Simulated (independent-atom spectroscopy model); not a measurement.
# Data sheet for ThB₂Ir₃ from an independent-atom model

Density 16.599 g/cm³ (from a cell in the Crystallography Open Database); formula mass 830 g/mol; mass fractions Th 27.9 %, B 2.6 %, Ir 69.5 %.

**X-ray fluorescence.** Simulated primary fluorescence of a thick homogeneous sample (Sherman equation, xraylib cascade cross sections); no secondary enhancement or detector response. Only a fixed set of main lines is modelled (Kα, Kβ; from Sc Lℓ, Lη, Lα, Lβ1-4,6,15, Lγ1-3; from Gd Mα and Mβ, which are rough), and Siegbahn partners within 80 eV are merged at their weighted mean. Lines under 1 keV or 0.3 % are left out.

Conditions: 12 keV photons, incidence 45°, take-off 45° from the surface.

| energy (keV) | assignment | relative intensity | depth (μm) |
| --- | --- | --- | --- |
| 1.979 | Ir Mα1,2 | 2.7 | 0.31 |
| 2.052 | Ir Mβ | 0.71 | 0.29 |
| 2.996 | Th Mα1,2 | 0.58 | 0.24 |
| 3.147 | Th Mβ | 0.43 | 0.27 |
| 8.041 | Ir Lℓ | 4.0 | 1.2 |
| 9.167 | Ir Lα1,2 | 100.0 | 1.4 |
| 10.525 | Ir Lβ6 | 1.4 | 1.7 |
| 10.919 | Ir Lβ2,15 | 22.3 | 1.7 |

The depth is the 1/e sampling depth of each line in this geometry.

**Photon attenuation.** Calculated by the mixture rule from the Elam, Ravel and Sieber tables (narrow beam).

| hν (keV) | μ/ρ (cm²/g) | half-value layer (mm) | photo (%) | coherent (%) | incoherent (%) |
| --- | --- | --- | --- | --- | --- |
| 3.64 | 1366 | 0.000306 | 99.3 | 0.7 | 0.0 |
| 5.59 | 522.9 | 0.000799 | 98.6 | 1.4 | 0.0 |
| 8.048 | 211.9 | 0.00197 | 97.3 | 2.7 | 0.0 |
| 10 | 122.9 | 0.00340 | 96.1 | 3.9 | 0.0 |
| 15 | 123.5 | 0.00338 | 97.4 | 2.5 | 0.1 |
| 30.8 | 26.67 | 0.0157 | 94.9 | 4.8 | 0.3 |
| 59.54 | 4.840 | 0.0863 | 88.2 | 9.8 | 2.1 |
| 140.5 | 2.237 | 0.187 | 90.7 | 5.0 | 4.3 |
| 150 | 1.903 | 0.219 | 89.7 | 5.2 | 5.0 |
| 511 | 0.1517 | 2.75 | 48.7 | 6.9 | 44.4 |

**Electron-excited X-ray lines.** Line intensities are computed for a thin foil, without absorption or detector efficiency. Only a fixed set of main lines is modelled (Kα, Kβ; from Sc Lℓ, Lη, Lα, Lβ1-4,6,15, Lγ1-3; from Gd Mα and Mβ, which are rough), and Siegbahn partners within 80 eV are merged at their weighted mean. Lines under 0.5 % are left out.

Conditions: 300 keV beam, spectrum up to 40 keV.

```tsv
energy (keV)	assignment	relative intensity
0.183	B Kα1,2	12.2
1.979	Ir Mα1,2	100.0
2.052	Ir Mβ	38.8
2.996	Th Mα1,2	38.6
3.147	Th Mβ	22.6
8.041	Ir Lℓ	3.2
9.167	Ir Lα1,2	66.5
9.650	Ir Lη	0.68
10.510	Ir Lβ4	4.3
10.525	Ir Lβ6	0.79
10.708	Ir Lβ1	25.1
10.868	Ir Lβ3	5.1
10.919	Ir Lβ2,15	12.2
11.118	Th Lℓ	1.2
12.513	Ir Lγ1	4.8
12.809	Th Lα2	2.1
12.841	Ir Lγ2	1.1
12.924	Ir Lγ3	1.4
12.968	Th Lα1	18.0
15.619	Th Lβ2,15	4.1
15.641	Th Lβ4	0.89
16.202	Th Lβ1	6.5
16.426	Th Lβ3	0.82
18.980	Th Lγ1	1.4
```
